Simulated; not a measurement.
SrN$_{2}$:
```
CELL_PARAMETERS angstrom
     -1.88438     1.88438     3.10754
      1.88438    -1.88438     3.10754
      1.88438     1.88438    -3.10754
ATOMIC_POSITIONS crystal
  Sr 0.00000 0.00000 0.00000
  N  0.60012 0.60012 0.00000
  N  0.39988 0.39988 0.00000
```

Relaxed with PBEsol.

Problem. Decompose the optical modes at the zone centre into irreducible representations, and say which are infrared and Raman allowed.

Solution. Point group 4/mmm: Γ_opt = A1g + A2u + Eg + Eu. Infrared: A2u, Eu. Raman: A1g, Eg.

Problem. Assign frequencies (DFPT, PBEsol in a plane-wave PAW code).

Solution. Eu 245, A2u 311, Eg 360, A1g 1557 cm⁻¹.

Space group I4/mmm (MoSi2 or CaC2 type). The workflow started from a Materials Project entry (that database holds measured and hypothetical structures alike); the Crystallography Open Database copy checked does not list it. Its standing as an ambient phase is unchecked. The PBEsol relaxation kept the symmetry of its start; its stability against distortions is not shown here. As this level gives no gap, phonon frequencies hold no LO–TO term and depend on the k-mesh and smearing (Fermi–Dirac, 0.1 eV here).

Potentials: the later of the program's two PAW sets.
